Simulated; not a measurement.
MoW:
```xyz
2
Lattice="3.1420 0.0000 0.0000 0.0000 3.1420 0.0000 0.0000 0.0000 3.1420" Properties=species:S:1:pos:R:3 pbc="T T T"
Mo     0.0000     0.0000     0.0000
W      1.5710     1.5710     1.5710
```

Relaxed with PBEsol. Special points in fractions of this cell's reciprocal vectors: Γ (0.000, 0.000, 0.000); X (0.000, 0.500, 0.000); M (0.500, 0.500, 0.000); R (0.500, 0.500, 0.500).

**Question.** List the band energies nearest the Fermi level at these points for the unnamed program at the PBEsol level (PAW).

**Answer.** In eV from the Fermi level; about four levels below and three above (degenerate sets whole), none deeper than 8.9 eV; points with the same levels are listed once.

```tsv
k	below	above
Γ	-5.76 -5.76 -1.33 -1.33 -1.33	1.96 1.96 4.70 4.70 4.70
X	-0.72 -0.72 -0.42 -0.42	0.88 1.42 3.40
M	-6.16 -5.62 -3.55 -3.55	1.22 1.22 1.90
R	-2.88 -2.88 -2.88 -2.73 -2.73 -2.73	2.49 2.49 3.37 3.37
```

Space group Pm-3m (CsCl type). The start of the workflow was typed in or built on a structure type; neither database checked (COD, Materials Project) lists it. Its standing as an ambient phase is unchecked. Symmetry was held in the PBEsol relaxation; of distortions, only those at the zone centre were tested. The run is not spin-polarised. Scalar-relativistic: spin–orbit coupling is off unless named, which matters more the heavier the elements.

Potentials: the earlier of the program's two PAW sets. The files were generated under PBE; for other functionals the program regenerates the frozen cores, and for LDA and PBEsol the local potential too.
